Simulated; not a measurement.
The relaxed structure here is a generated cell of Be: the first start was made by a random draw of sites in a space group, and the end was not matched to a known phase here, so it may be hypothetical. Known forms of Be include space group No. 194.

One stationary structure of Be. Computed with PBEsol (plane waves to 420 eV, PAW, scalar-relativistic).

```
CELL_PARAMETERS angstrom
      0.00000     1.57363     1.57363
      1.57363     0.00000     1.57363
      1.57363     1.57363     0.00000
ATOMIC_POSITIONS crystal
  Be 0.00000 0.00000 0.00000
```

Task: Determine the symmetry and give the standard cell with its independent sites.

Result: Space group Fm-3m (No. 225); a = b = c = 3.147 Å, α = β = γ = 90.00°

```
atom  site  symmetry       x       y       z
----  ----  --------  ------  ------  ------
Be      4a      m-3m  0.0000  0.0000  0.0000
```

This is the fcc (Cu type).

Task: Give the shortest distances between elements (the closest pairs, up to four, under 3.6 Å).

Result: Be–Be 2.23 Å.

```yaml
volume_per_atom: 7.79 Å³
band_gap: zero (metallic)
Density of states at the Fermi level: about 0.13 states/eV/atom (0.05 eV Fermi–Dirac broadening, 25×25×25 k-mesh)
```

No spin polarisation in the result.

The relaxation began from a disturbed two-atom cell with no symmetry beyond inversion (P-1), and rose to the cubic symmetry by itself. The end is stationary; whether it is a minimum against distortions in larger cells was not tested here.

It was reached from a disturbed copy of a P6/mmm (No. 191) cell (AFLOW prototype A_hP1_191_a (A_f, as in Sn)), against which it lies -0.45 eV/atom.
